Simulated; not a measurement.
SnF$_{4}$:
```cif
data_F4Sn
_chemical_formula_sum 'Sn1 F4'
_space_group_name_H-M_alt 'P 1'
_space_group_IT_number 1
_cell_length_a 4.74174
_cell_length_b 4.74174
_cell_length_c 4.74174
_cell_angle_alpha 129.554
_cell_angle_beta 129.554
_cell_angle_gamma 74.121
loop_
_space_group_symop_operation_xyz
  'x, y, z'
loop_
_atom_site_label
_atom_site_type_symbol
_atom_site_fract_x
_atom_site_fract_y
_atom_site_fract_z
_atom_site_occupancy
Sn1 Sn 0.00000 0.00000 0.00000 1
F1 F 0.75127 0.75127 0.00000 1
F2 F 0.24873 0.24873 0.00000 1
F3 F 0.50000 0.00000 0.50000 1
F4 F 0.00000 0.50000 0.50000 1
```

Relaxed with LDA.

**Question.** Decompose the optical modes at the zone centre into irreducible representations, and say which are infrared and Raman allowed.

**Answer.** Point group 4/mmm: Γ_opt = A1g + 2A2u + B2u + Eg + 3Eu. Infrared: A2u, Eu. Raman: A1g, Eg.

**Question.** Assign frequencies (DFPT, plane-wave PAW LDA; without the LO–TO term).

**Answer.** Eu 133, Eu 165, B2u 183, A2u 205, Eg 214, Eu 549, A1g 592, A2u 670 cm⁻¹.

Subscripts of B labels follow the axes of the standard setting.

Space group I4/mmm. The workflow started from a Materials Project entry (that database holds measured and hypothetical structures alike); the Crystallography Open Database files this formula in space group No. 139, but the cells were not matched. Whether it is the stable phase at ambient conditions was not checked. Symmetry was held in the LDA relaxation; phonons on a q-mesh show no instability. A crystal of weakly bound layers computed without a dispersion correction: the cell and the soft elastic constants depend strongly on that. Spin–orbit coupling is left out wherever it is not named.

Potentials: the later of the program's two PAW sets.
